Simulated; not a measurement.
TaSe$_{2}$:
```xyz
6
Lattice="3.4712 0.0000 0.0000 -1.7356 3.0062 0.0000 0.0000 0.0000 14.3119" Properties=species:S:1:pos:R:3 pbc="T T T"
Ta     0.0000     0.0000     3.5780
Ta     0.0000     0.0000    10.7339
Se     0.0000     2.0041     1.9021
Se     1.7356     1.0021     9.0580
Se     0.0000     2.0041     5.2538
Se     1.7356     1.0021    12.4098
```

Relaxed with PBE. Special points in fractions of this cell's reciprocal vectors: Γ (0.000, 0.000, 0.000); M (0.500, 0.000, 0.000); K (0.333, 0.333, 0.000); A (0.000, 0.000, 0.500); L (0.500, 0.000, 0.500); H (0.333, 0.333, 0.500).

**Question.** List the band energies nearest the Fermi level at these points for plane-wave PAW PBE.

**Answer.** In eV from the Fermi level; about four levels below and three above (degenerate sets whole), none deeper than 8.9 eV; points with the same levels are listed once.

```json
[
 {"k": "Γ", "below": "-0.89 -0.89 -0.88 -0.88 -0.88", "above": "0.43 1.04 3.14 3.14"},
 {"k": "M", "below": "-0.97 -0.90 -0.42 -0.27", "above": "3.08 3.10 3.40"},
 {"k": "K", "below": "-2.80 -2.63 -1.73 -1.73", "above": "0.67 0.67 2.10 2.11"},
 {"k": "A", "below": "-0.89 -0.89 -0.89 -0.89", "above": "0.83 0.83 3.16 3.16 3.16 3.16"},
 {"k": "L", "below": "-0.94 -0.94 -0.33 -0.33", "above": "3.09 3.09 3.39 3.39"},
 {"k": "H", "below": "-2.71 -2.71 -1.73 -1.73", "above": "0.67 0.67 2.10 2.10"}
]
```

Space group P6_3/mmc. The workflow started from an entry of the Crystallography Open Database (COD), which files this formula under 5 space groups. Whether it is the stable phase at ambient conditions was not checked. The cell was relaxed with PBE under the symmetry of its start; whether a distortion lowers the energy is not shown. The run is not spin-polarised. The volume moved by 15 % from the start of the relaxation. A crystal of weakly bound layers computed without a dispersion correction: the cell and the soft elastic constants depend strongly on that. Spin–orbit coupling is left out wherever it is not named.

Potentials: the later of the program's two PAW sets.
